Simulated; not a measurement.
Fe3Si in space group Fm-3m (No. 225; Fe on 8c, Fe on 4b, Si on 4a) under volume change, DFT-PBE with PAW potentials, scaled uniformly.

```tsv
V (Å³/atom)	E − E(relaxed) (meV/atom)	P (GPa)
10.001	68.6	23.91
10.331	29.3	14.95
10.660	[?]	[?]
10.990	0.0	-0.03
11.320	6.5	-6.12
11.649	24.4	-11.15
11.979	[?]	[?]
```

Question: Fill in the missing entries.

Answer: 
- 11.979, E − E(relaxed) (meV/atom): 51.4
- 11.979, P (GPa): -14.72
- 10.660, E − E(relaxed) (meV/atom): 7.0
- 10.660, P (GPa): 6.92

Question: What does a third-order Birch–Murnaghan fit give for V₀, B₀ and B′?

Answer: V₀ = 10.99 Å³/atom, B₀ = 209 GPa, B′ = 4.3.

The first step of the workflow began from a Materials Project structure, measured or hypothetical; the Crystallography Open Database files this formula in space group No. 225, but the cells were not matched. Its standing as an ambient phase is unchecked. The cell was relaxed with PBE under the symmetry of its start; whether a distortion lowers the energy is not shown. The final state is ferromagnetic, chosen from 3 collinear starts compared on coarse meshes (ties went to the first, and starts can fall back to one state), not a proven ground state.

Potentials: the later of the program's two PAW sets.
